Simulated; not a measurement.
# How far is this Mg₆SeS from the hull?

All numbers below come from DFT PBE, scalar-relativistic, plane waves, PAW. Settings: cutoff 420 eV, Γ-centred meshes spaced at most about 0.3 Å⁻¹, and about 0.25 Å⁻¹ or finer for metals (2π included), Gaussian smearing. No spin polarisation.

Formation energies are uncorrected and refer to the elements' standard structures at the same level.

Temperature and zero-point effects are left out. The reference forms of S and Se are held partly by dispersion forces, which this level lacks.

The competitors are the elements and 8 reference phases of this chemical system (from databases or known types: Mg2SeS, Mg4Se3S, Mg5Se, MgS, MgS2, MgS3, MgSe, MgSe2), relaxed at the same level; other known phases may be missing.

The candidate was reached from: Ti6PtAu type (Pm-3).

```
Mg Se S
1.0
     5.58661    0.00000    0.00000
     0.00000    5.58661    0.00000
     0.00000    0.00000    5.58661
Mg Se S
6 1 1
Direct
  0.00000 0.50000 0.75205
  0.50000 0.24795 0.00000
  0.75205 0.00000 0.50000
  0.00000 0.50000 0.24795
  0.50000 0.75205 0.00000
  0.24795 0.00000 0.50000
  0.50000 0.50000 0.50000
  0.00000 0.00000 0.00000
```

**Question.** Into what would it decompose?

**Answer.** Its formation energy is -0.091 eV/atom. The lowest competing mixture at this composition is this:

```json
{"phase": "Mg", "space group": "-", "source": "element", "share of atoms": "0.5000", "ΔE_f (eV/atom)": "-0.0019"}
{"phase": "MgS", "space group": "Fm-3m (No. 225)", "source": "textbook type", "share of atoms": "0.2500", "ΔE_f (eV/atom)": "-1.444"}
{"phase": "MgSe", "space group": "P6_3mc (No. 186)", "source": "Materials Project", "share of atoms": "0.2500", "ΔE_f (eV/atom)": "-1.261"}
```

The lowest database cell of Mg (-0.0019) lies slightly below the reference, hence the non-zero entry.

The mixture lies at -0.677 eV/atom, and the candidate lies 0.59 eV/atom above it. The candidate matches no cell in the subsets of the Crystallography Open Database and the Materials Project at hand. The margin is far too high for a likely synthesis.
